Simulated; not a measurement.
Data:

Fe:
```cif
data_Fe
_chemical_formula_sum 'Fe1'
_space_group_name_H-M_alt 'P 1'
_space_group_IT_number 1
_cell_length_a 2.41257
_cell_length_b 2.41257
_cell_length_c 2.41257
_cell_angle_alpha 109.471
_cell_angle_beta 109.471
_cell_angle_gamma 109.471
loop_
_space_group_symop_operation_xyz
  'x, y, z'
loop_
_atom_site_label
_atom_site_type_symbol
_atom_site_fract_x
_atom_site_fract_y
_atom_site_fract_z
_atom_site_occupancy
Fe1 Fe 0.00000 0.00000 0.00000 1
```
The run started spin-polarised and ended ferromagnetic.

This is the PBEsol-relaxed structure.

**Question.** All from DFT-PBEsol with PAW potentials, unless another level is named. Give the bulk modulus (Birch–Murnaghan fit).

**Answer.** 224 GPa.

**Question.** Predict the elastic constants (relaxed ions, GPa).

**Answer.** C11 = 325, C12 = 176, C44 = 137.

Space group Im-3m (bcc (W type)). The cell was relaxed with PBEsol under the symmetry of its start. Spin order of the final state: ferromagnetic, chosen from 3 collinear starts compared on coarse meshes (ties went to the first, and starts can fall back to one state), not a proven ground state. Textbook magnetic order: ferromagnetic. As this level gives no gap, shear constants depend on the k-mesh and smearing (Fermi–Dirac, 0.1 eV here). On the denser mesh and wider smearing of the elastic run this cell carries a stress of 0.4 GPa.

Potentials: the later of the program's two PAW sets.
